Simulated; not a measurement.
A model phase of InBi is cubic.

Simulated powder pattern, Cu Kα, λ = 1.54184 Å (kinematic, ideal powder, no thermal factors, no anomalous dispersion; the 18 strongest lines at most, above 1 %, up to 2θ = 90°):

```json
[
 {"2θ (°)": "24.37", "I/Imax (%)": "14"},
 {"2θ (°)": "28.21", "I/Imax (%)": "100"},
 {"2θ (°)": "40.32", "I/Imax (%)": "78"},
 {"2θ (°)": "47.67", "I/Imax (%)": "8.0"},
 {"2θ (°)": "49.94", "I/Imax (%)": "28"},
 {"2θ (°)": "58.34", "I/Imax (%)": "13"},
 {"2θ (°)": "64.17", "I/Imax (%)": "3.6"},
 {"2θ (°)": "66.04", "I/Imax (%)": "37"},
 {"2θ (°)": "73.30", "I/Imax (%)": "27"},
 {"2θ (°)": "78.57", "I/Imax (%)": "2.9"},
 {"2θ (°)": "87.15", "I/Imax (%)": "9.0"}
]
```

Question: Assign Miller indices and find the cell.

Answer: With 1/d² = (h² + k² + l²)/a², the values of sin²θ stand in the ratios 3 : 4 : 8 : 11 : 12 : 16 : 19 : 20 : 24 : 27 : 32. Centring F, a = b = c = 6.327 Å, α = β = γ = 90.00°. Lines: 24.37° (111), 28.21° (200), 40.32° (220), 47.67° (311), 49.94° (222), 58.34° (400), 64.17° (331), 66.04° (420), 73.30° (422), 78.57° (511)+(333), 87.15° (440). The structure behind the pattern has space group Fm-3m (No. 225); the lines alone need not fix it.

The structure was relaxed: PBE, not spin-polarised, no dispersion term. These elements were put into this structure type; it need not be a real phase. (spglib and pymatgen; tolerance 0.01 Å.)
